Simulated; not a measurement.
# RaFe3 (TiAl3-type structure)

Method: PBE, scalar-relativistic; collinear spin; PAW, 600 eV, Γ-centred 12×12×12 mesh, 0.05 eV Gaussian smearing; PAW files: the program's generated set soft_2.

```
CELL_PARAMETERS angstrom
-2.13573 2.13573 4.56722
2.13573 -2.13573 4.56722
2.13573 2.13573 -4.56722
ATOMIC_POSITIONS crystal
Ra 0.00000 0.00000 0.00000
Fe 0.50000 0.50000 0.00000
Fe 0.75000 0.25000 0.50000
Fe 0.25000 0.75000 0.50000
```

The cell came from substitution into a structure type; no database entry of this phase was matched, which doesn't show that none exists.

Magnetic state: ferromagnetic, site spin moments Fe 2.70, 2.87 μB.

At this volume the pressure is -4.3 GPa, so the search was stopped short, and this level's equilibrium lies at a smaller volume.

Path: Γ–X–P–N–Γ–M–S | S0–Γ | X–R | G–M, with Γ = (0.000, 0.000, 0.000), X = (0.000, 0.000, 0.500), P = (0.250, 0.250, 0.250), N = (0.000, 0.500, 0.000), M = (0.500, 0.500, -0.500), S = (0.305, 0.695, -0.305), S0 = (-0.305, 0.305, 0.305), R = (-0.109, 0.109, 0.500), G = (0.500, 0.500, -0.109) in reciprocal vectors of the calculation's cell.

Problem. Is it a metal or an insulator, and if it has a gap, where are the band edges on this path?

Solution. A metal: bands cross the Fermi level.

Bands as a text map, energy in eV from the Fermi level (dashes), each leg drawn with the same width, + spin up, o spin down, # both:
```
  4.86 | o +o           oooo  o + o#  oo o   +oo+ ++o  + #o            #oo+  
  4.57 |o o          ooo    ++ o ++ oo  # +++ + o###+o  ++ o             o+++
  4.29 | +  +o      o   ++++oo#ooo+    + +     ++   ooo  +             +#+   
  4.00 |  +        o +++   o   + o +  +o+     ooo###++ooo +           oo +o  
  3.71 |+o   #ooo o +    ooo++++++o ++ +     o      o++oo  +oo       oo +    
  3.43 |  o o ########ooo+++o    + o  o    oo   ++++ o+#+o  ####oooooo++  +oo
  3.14 | + o +     + ++#+o + ooooo+  o+ooooooo##o   + o # o    o#+ oo +    #o
  2.86 |oo#  #+   +++  +o + +  oooooooo oo++#++  oooooo#o#oo     o#+++     #+
  2.57 |oooo# ++++      o    oo ++o#o+oo +     ++    +  +o#o++++##+oo+    o  
  2.29 |  o##oo##ooooooo#oooo+++ o+  o ++    o   +++  + o+o #####ooooooooo+  
  2.00 |+#++             #   ++ #++#++#++++++ o     ++ # +++     ++++    o ++
  1.71 | +               +o    o       o              o +o+      ++  +o o +  
  1.43 |++#+  oooo      +  o+ o  +#++        + o  oooo  ++++oooo#      o +   
  1.14 |o##    ++ ooooo ooo#oo  #oo#o#oooooooo#ooo     +oooo+++++####oo##oooo
  0.86 |ooo##o#oo####oo#o#+ooooooooooo ooooooooooooooo#oooooo##oooooo##oooooo
  0.57 |  +o#############oooooo#oooo o#oooooooo#ooooooooo#  #ooooooooo#o#oooo
  0.29 |ooooooo###ooooooooo#  +ooo#oo oooo   oo ooooo+oooooo###oooooooooooo  
  0.00 |ooo#o+oooo#oo---oooo#ooo-oooooo#o-o----o#----oooooooooo##oooooo#o----
 -0.29 |  o #oooooo#ooooooooo#ooo+      +ooooooooooo#ooo#   ooooo##    oooooo
 -0.57 | ooooo  oooo##ooooooo#oo                o###oo        ooooo##oo#o    
 -0.86 |oo ooooooooooo#ooo###o#o#oooooo  +     oooooooo#ooooooooooooo##ooo   
 -1.14 |ooooo  o    oo####ooo  #ooooooooooooooooo#oo   ooooooooooooooo###oooo
 -1.43 |###o  o oo  ++  +  ooooo +#####+++####+++++++## ####         + o++###
 -1.71 | oo###++++##++++++#+++++#oo     +++++++++++++++#oo  ++++++++++++#++++
 -2.00 |##+++++++++ o   +#++####+######++++++++oo#### #++###+++++++++++++ +++
 -2.29 |#+++#++++++++####+##+++++++#####++++++#++###+#++++##+++++++++++++#+++
 -2.57 |+++++#++++++##++##++++++++++++++#ooooo#######++++++++++++++++#####ooo
 -2.86 |++++++####oo    #+#++++++++++++  ++++++#++  ++++++++############ ++++
        Γ      X      P      N      Γ      M      SS       ΓX      RG       M
```

Scalar-relativistic only: spin–orbit splittings of the heavy atoms' levels are missing. The run wasn't fully tested for a lower electronic state. Site moments are of spin, integrated over atomic spheres. The moments were started parallel, and the real magnetic order may be another.

Timing: the run behind this (4 atoms in its input, 3 SCF iterations) took 4.6 min of wall time on 2 threads (processor not recorded). The program was a development build.
